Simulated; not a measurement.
Consider the following.

SiGeO3:
Space group P4mm (No. 99); a = 3.389 Å, b = 3.389 Å, c = 4.284 Å, α = 90.00°, β = 90.00°, γ = 90.00°

| atom | site | symmetry | x | y | z |
|---|---|---|---|---|---|
| Si | 1b | 4mm | 0.5000 | 0.5000 | 0.6009 |
| Ge | 1a | 4mm | 0.0000 | 0.0000 | 0.1463 |
| O | 2c | 2mm. | 0.0000 | 0.5000 | 0.4828 |
| O | 1b | 4mm | 0.5000 | 0.5000 | 0.9774 |

This is the LDA-relaxed structure.

Question: All from plane-wave PAW LDA, unless another level is named. Give the largest static χ(2) component.

Answer: 9.7 pm/V.

Question: Next, the Born charges (a third of the trace)?

Answer: Si +4.05, Ge +3.75, O -2.72 to -2.54 e.

Question: Next, the electronic dielectric constant ε∞ (DFPT)?

Answer: 5.86 (xx = yy), 4.99 (zz).

The start of the workflow was typed in or built on a structure type; neither database checked (COD, Materials Project) lists it. Whether it is the stable phase at ambient conditions was not checked. The cell was relaxed with LDA under the symmetry of its start. At this level the phase is dynamically unstable (imaginary phonons). A crystal of weakly bound units computed without a dispersion correction: the cell and the soft elastic constants depend strongly on that. Scalar-relativistic: spin–orbit coupling is off unless named, which matters more the heavier the elements.

Potentials: the earlier of the program's two PAW sets. The files were generated under PBE; for other functionals the program regenerates the frozen cores, and for LDA and PBEsol the local potential too.
